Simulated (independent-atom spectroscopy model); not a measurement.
Model calculation of the angle-resolved photoelectron peak ratio of a uniform film on a substrate, with effective attenuation lengths from TPP-2M inelastic mean free paths (nominal band gaps) corrected for elastic scattering by the single-scattering albedo, Dirac-Hartree-Slater cross sections, magic-angle geometry in the dipole approximation. Angles are from the surface normal. Film TiSi₂ (4 g/cm³) on GaN (6.15 g/cm³), photon energy 9251.7 eV, peaks Ti 1s (film) and Ga 2s (substrate).

Attenuation lengths: 6.39 nm for the film peak in the film, 11.0 nm for the substrate peak in the film and 9.61 nm in the substrate.

Question: The model is R = R∞·[1 − exp(−d/(L_f cos θ))]/exp(−d/(L_s cos θ)), with L_f and L_s the lengths of the film and substrate peaks in the film, and R∞ = 1.563 the ratio of the two bulk signals. How thick is the film?

```tsv
emission angle (°)	film/substrate ratio
0	0.168
10	0.170
20	0.179
30	0.194
40	0.220
45	0.238
50	0.262
55	0.295
```

Answer: d = 0.68 nm. At normal emission 1 − exp(−d/L_f) = 0.101 and exp(−d/L_s) = 0.940, which gives R ≈ 0.168.
